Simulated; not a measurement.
ZrN (rock salt)

```
CELL_PARAMETERS angstrom
      0.00000     2.29309     2.29309
      2.29309     0.00000     2.29309
      2.29309     2.29309     0.00000
ATOMIC_POSITIONS crystal
  N  0.00000 0.00000 0.00000
  Zr 0.50000 0.50000 0.50000
```

In each cell atom 2 (Zr, nearest neighbour N at 2.293 Å; its periodic images, 3.2 Å or more away, move with it) moves by s·(0.000, 0.000, 1.000) (along Cartesian z), the rest being held.

All values below come from r2SCAN (plane waves to 500 eV, PAW, scalar-relativistic). k mesh 14×14×14 (Γ-centred), Fermi-Dirac smearing 0.05 eV. The energy includes the smearing's −TS. Left out: 4 of 11 points, with atoms too close for the PAW data. With partly filled bands, energies and forces of such displacements shift with the k mesh and the smearing. ZrN is run without spin polarisation. ZrN was relaxed with its symmetry unable to fall. ΔE is measured from the undisplaced structure. The last digit holds for this mesh only.

```
s (Å)   ΔE (meV/cell)
------  -------------
-0.414          997.8
-0.276          415.0
-0.138          101.2
0.000             0.0
0.138           101.2
0.276           415.0
0.414           997.8
```

Problem. What force constant k = d²E/ds² at s = 0 does the table give?

Solution. 11 eV/Å². It is the second difference of the nearest points, corrected with the next pair.

Problem. With k = 10.36 eV/Å² from the forces, is the well harmonic out to s = 0.414 Å?

Solution. ½ks² = 888 meV/cell against the computed 998 meV/cell, so the well is stiffer than harmonic there.

(A displaced cell: forces are minus the slopes of the energy, force constants its curvatures, and phonons follow from these.)
